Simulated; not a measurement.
GdTiGe in space group I4/mmm (No. 139; Ge on 4e, Gd on 4e, Ti on 4c), DFT-PBE with PAW potentials, all energies at zero smearing, with the estimated change up to a 700 eV cutoff added, with one set of potentials and settings (totals compare only within such a set). Cell of 6 atoms (2 Ge, 2 Gd, 2 Ti): -32257.866 eV.

| element | reference phase | E (eV/atom) |
|---|---|---|
| Ge | Fd-3m, 2 atoms in the cell | -4294.9847 |
| Gd | P6_3/mmc, 2 atoms in the cell, antiferromagnetic as run (real Gd orders ferromagnetically) | -9332.2281 |
| Ti | P6/mmm, 3 atoms in the cell | -2499.6739 |

Formation energy per atom, worked out: (-32257.866 − 2×(-4294.9847) − 2×(-9332.2281) − 2×(-2499.6739))/6 = -0.682 eV/atom (-66 kJ per mol of atoms), at 0 K, without zero-point energy or fitted corrections.

The workflow started from an entry of the Crystallography Open Database (COD), which files this formula under 2 space groups. Its standing as an ambient phase is unchecked. The PBE relaxation kept the symmetry of its start; whether a distortion lowers the energy is not shown. The final state is ferromagnetic, chosen from 3 collinear starts compared on coarse meshes (ties went to the first, and starts can fall back to one state), not a proven ground state. The 4f shell is in the valence, and the state reached may lie above the lowest one. No Hubbard U is applied. The references are the lowest solids computed at this level, not always the standard phases. Spin–orbit coupling is left out wherever it is not named.

Potentials: the later of the program's two PAW sets.
